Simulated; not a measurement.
Input file for the program:

Input:
```yaml
crystal:
  lattice:
    - [4.3665960859, 0.0, 0.0]
    - [0.0, 4.383510948, 0.0]
    - [0.0, 0.0, 12.4181089856]
  atoms:
    - { symbol: In, position: [0.0, 0.0, 0.9956799278] }
    - { symbol: As, position: [0.0, 0.5, 0.8715239767] }
    - { symbol: In, position: [0.5, 0.5, 0.7462284154] }
    - { symbol: As, position: [0.5, 0.0, 0.6221711538] }
    - { symbol: In, position: [0.0, 0.0, 0.4972463982] }
    - { symbol: As, position: [0.0, 0.5, 0.372062223] }
    - { symbol: Ga, position: [0.5, 0.5, 0.2632056624] }
    - { symbol: Sb, position: [0.5, 0.0, 0.1393192425] }
kpoints:
  mp_grid: { grid: [9, 9, 4] }
  band_path:
    path:
      - [[0.0, 0.0, 0.0], [0.5, 0.0, 0.0], [0.5, 0.5, 0.0], [0.0, 0.5, 0.0], [0.0, 0.0, 0.0], [0.0, 0.0, 0.5], [0.5, 0.0, 0.5], [0.5, 0.5, 0.5], [0.0, 0.5, 0.5], [0.0, 0.0, 0.5]]  # Γ-X-S-Y-Γ-Z-U-R-T-Z
      - [[0.5, 0.0, 0.0], [0.5, 0.0, 0.5]]  # X-U
      - [[0.0, 0.5, 0.0], [0.0, 0.5, 0.5]]  # Y-T
      - [[0.5, 0.5, 0.0], [0.5, 0.5, 0.5]]  # S-R
    npoints: 9
basis: { xc_grid: 2 }
hamiltonian:
  xc: pbe
  pseudopotentials: { paw: { folder: ./paw }, kind: paw }
scf:
  n_extra_bands: 16
  convergence: { dr2_threshold: 0.0000000001 }
  occupations: { method: gaussian, width: 0.05 }
checkpoint: { write: metal.run }
output:
  forces: true
  stress: true
  eigenvalues: true
  cutoff_correction: 700 eV
  dos:
    e_range: [-15.0, 12.0]
    de: 0.05
    nscf_kmesh: { grid: [14, 14, 5] }
    projected: { site_lists: { cell: [As, Ga, In, Sb] } }
```

Output (shortened):

```
Pseudopotential: In, paw, valence charge 13
Pseudopotential: As, paw, valence charge 15
Pseudopotential: Ga, paw, valence charge 13
Pseudopotential: Sb, paw, valence charge 15
Functional definition: PBE
Crystal: 8 atoms, lattice volume = 237.695 Å³
Basis set: ecut = 420 eV, 4709 PW (Γ), exchange–correlation on 60×60×180 points (8 copies of the dense FFT grid, shifted against one another)
Bands: 72, of which v1, the nominal top of the filled ones, is band 56 counted from 1 (55 counted from 0)
Symmetry: 4 space group operations
Space group: Pmm2 (ITA 25), of the structure as read, at distance tolerance 6.2e-5 Å
k-points: 75 of 324 (time reversal used)
SCF iter   1: F=—  HF=-41631.739123 eV  |F-HF|=—  |Δ(HF+E_count)|=         —  Δρ=2.88e-2  dr2=1.85e0  ethr=3.10e-3  ⟨swp⟩=6.0  Hψ=21145  notcnv=0  defer=57
preconditioner: auto → Kerker (q_TF=auto, 2.407 Å⁻¹)
SCF iter   2: F=—  HF=-41631.592331 eV  |F-HF|=—  |Δ(HF+E_count)|=   1.47e-1  Δρ=1.79e-2  dr2=9.63e-1  ethr=1.65e-3  ⟨swp⟩=2.0  Hψ=6621  notcnv=0  defer=797
SCF iter   3: F=—  HF=-41631.458035 eV  |F-HF|=—  |Δ(HF+E_count)|=   1.34e-1  Δρ=3.17e-3  dr2=1.44e-1  ethr=8.60e-4  ⟨swp⟩=2.0  Hψ=5008  notcnv=0  defer=799
SCF iter   4: F=—  HF=-41631.468609 eV  |F-HF|=—  |Δ(HF+E_count)|=   1.06e-2  Δρ=3.04e-3  dr2=5.50e-2  ethr=1.28e-4  ⟨swp⟩=2.0  Hψ=9550  notcnv=0  defer=799
SCF iter   5: F=—  HF=-41631.457861 eV  |F-HF|=—  |Δ(HF+E_count)|=   1.07e-2  Δρ=1.03e-3  dr2=1.68e-2  ethr=4.91e-5  ⟨swp⟩=2.0  Hψ=9315  notcnv=0  defer=799
SCF iter   6: F=—  HF=-41631.459410 eV  |F-HF|=—  |Δ(HF+E_count)|=   1.55e-3  Δρ=5.65e-4  dr2=5.77e-3  ethr=1.50e-5  ⟨swp⟩=2.0  Hψ=8882  notcnv=0  defer=799
SCF iter   7: F=—  HF=-41631.458942 eV  |F-HF|=—  |Δ(HF+E_count)|=   4.68e-4  Δρ=3.82e-4  dr2=1.81e-3  ethr=5.15e-6  ⟨swp⟩=2.0  Hψ=8809  notcnv=0  defer=799
SCF iter   8: F=—  HF=-41631.458886 eV  |F-HF|=—  |Δ(HF+E_count)|=   5.55e-5  Δρ=1.96e-4  dr2=5.23e-4  ethr=1.62e-6  ⟨swp⟩=2.0  Hψ=8659  notcnv=0  defer=799
SCF iter  19: F=-41631.459054 eV  HF=-41631.459054 eV  |F-HF|=1.46e-11  |Δ(HF+E_count)|=    0.00e0  Δρ=7.27e-8  dr2=6.11e-11  ethr=1.00e-12  ⟨swp⟩=11.4  Hψ=29184  notcnv=0
SCF 1 converged in 19 iterations: F = -41631.459054 eV  dr2 = 6.11e-11
NSCF: frozen V_eff on 112 k-points
NSCF: frozen V_eff on 192 k-points
SCF converged after 19 iterations
Free energy (F): -41631.459054 eV
Harris-Foulkes:  -41631.459054 eV  (|F-HF|=1.46e-11)
Internal energy: -41631.458834 eV  (E = F + TS)
E sigma→0 (E₀):  -41631.458944 eV
Entropy (-TS):   -0.000220 eV (-0.028 meV/atom)
Estimated correction to a cutoff of 700 eV: -0.006534 eV
Fermi energy:    7.060239 eV
--- Per-component energies (eV) ---
  E_band       = -1285.822457
  E_kinetic    = 1219.218456
  E_local      = -14203.345547  (includes V_loc(G=0)·N_el)
  E_nonlocal   = 98.412286
  E_hartree    = 7083.727148
  E_xc         = -798.647369
  E_vxc        = -631.501582  (∫ρ·V_xc dr)
  E_paw        = -25205.611650  (= ΣΔE_a)
  E_vpaw       = -1936.060776  (= ΣTr[D̂ρ^β])
  E_aug_tail   = 0.000409  (compensation charges beyond the density's cutoff)
  E_ewald      = -9825.212566
  E_smearing   = -0.000220  (= −TS)
  E_closure    = 0.000000  (closes the sum)
  Σ components = -41631.459054   (vs F -41631.459054, Δ=0.00e0)
  [band-id]    e_kinetic+e_local+e_nonlocal+2·e_hartree+e_vxc+e_vpaw+e_augmentation_tail = -1285.822459   (vs E_band -1285.822457, Δ=-1.98e-6)
--- Forces (eV/Å), atoms counted from 1 ---
  atom   1  In     0.00000000     0.00000000    -0.00122907
  atom   2  As     0.00000000     0.00000000    -0.00050456
  atom   3  In     0.00000000     0.00000000    -0.00026181
  atom   4  As     0.00000000     0.00000000     0.00036624
  atom   5  In     0.00000000     0.00000000    -0.00062527
  atom   6  As     0.00000000     0.00000000     0.00010829
  atom   7  Ga     0.00000000     0.00000000     0.00194080
  atom   8  Sb     0.00000000     0.00000000     0.00020622
  max |Σ_I F_I| component: 8.32e-7 eV/Å
--- Stress (GPa, compression-positive) ---
       -0.000037       0.000000       0.000000
        0.000000      -0.001109       0.000000
        0.000000       0.000000       0.001635
  P = ⅓ Tr σ = 0.0002 GPa (0.002 kbar)
--- Band table (eV; the first three rows and the last of 75) ---
  k-point 0: bands = ["-28.2140", "-28.2097", "-28.2047", "-28.1992", "-28.1950", "-28.1386", "-28.1383", "-28.1345", "-28.1313", "-28.1300", "-28.0968", "-28.0959", "-28.0949", "-28.0902", "-28.0895", "-21.3876", "-21.3807", "-21.3801", "-21.3683", …
  k-point 1: bands = ["-28.2140", "-28.2097", "-28.2047", "-28.1992", "-28.1950", "-28.1386", "-28.1383", "-28.1345", "-28.1313", "-28.1300", "-28.0968", "-28.0959", "-28.0949", "-28.0902", "-28.0895", "-21.3876", "-21.3807", "-21.3801", "-21.3683", …
  k-point 2: bands = ["-28.2140", "-28.2097", "-28.2047", "-28.1992", "-28.1950", "-28.1386", "-28.1383", "-28.1345", "-28.1313", "-28.1300", "-28.0968", "-28.0959", "-28.0949", "-28.0902", "-28.0895", "-21.3876", "-21.3807", "-21.3801", "-21.3683", …
  k-point 74: bands = ["-28.2134", "-28.2099", "-28.2049", "-28.1993", "-28.1947", "-28.1387", "-28.1378", "-28.1346", "-28.1314", "-28.1297", "-28.0970", "-28.0954", "-28.0951", "-28.0899", "-28.0896", "-21.3889", "-21.3808", "-21.3764", "-21.3644", …
```

Cost: about 14 core-minutes (a rough figure) on shared cores.

The start of the workflow was typed in or built on a structure type; neither database checked (COD, Materials Project) lists it. Its standing as an ambient phase is unchecked. The PBE relaxation kept the symmetry of its start; whether a distortion lowers the energy is not shown. Spin–orbit coupling is left out wherever it is not named.

Potentials: the earlier of the program's two PAW sets.

The program is a plane-wave DFT code.
